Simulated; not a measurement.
An input:

Input:
```yaml
crystal:
  lattice:
    - [-2.2024102614, 2.2024102614, 4.8423599779]
    - [2.2024102614, -2.2024102614, 4.8423599779]
    - [2.2024102614, 2.2024102614, -4.8423599779]
  atoms:
    - { symbol: La, position: [0.5720928565, 0.5720928565, 0.0] }
    - { symbol: Ni, position: [0.2340302112, 0.2340302112, 0.0] }
    - { symbol: Ge, position: [0.8297085917, 0.3297085917, 0.5] }
    - { symbol: Ge, position: [0.3297085917, 0.8297085917, 0.5] }
    - { symbol: Ge, position: [0.9912697488, 0.9912697488, 0.0] }
kpoints:
  mp_grid: { grid: [13, 13, 13] }
hamiltonian:
  xc: r2scan
  pseudopotentials: { kind: paw }
scf:
  occupations: { method: gaussian, width: 0.05 }
relax:
  f_tol: 0.01
  max_steps: 60
  cell: { stress_tol: 0.015 }
output: { eigenvalues: true }
```

Task: How many symmetry operations and irreducible k-points will the run report?

Result: 8 operations, 196 of 2197 k-points.

Task: With a cutoff of 500 eV, how many plane waves at Γ?

Result: 2381.

It took around 14 core-minutes (rough) on shared server cores.

Space group I4mm. The first step of the workflow began from a Materials Project structure, measured or hypothetical; the Crystallography Open Database copy checked does not list it. Whether it is the stable phase at ambient conditions was not checked. Symmetry was held in the r²SCAN relaxation; its stability against distortions is not shown here. No spin polarisation was allowed. Spin–orbit coupling is left out wherever it is not named.

Potentials: the later of the program's two PAW sets.

The program is a plane-wave DFT code.
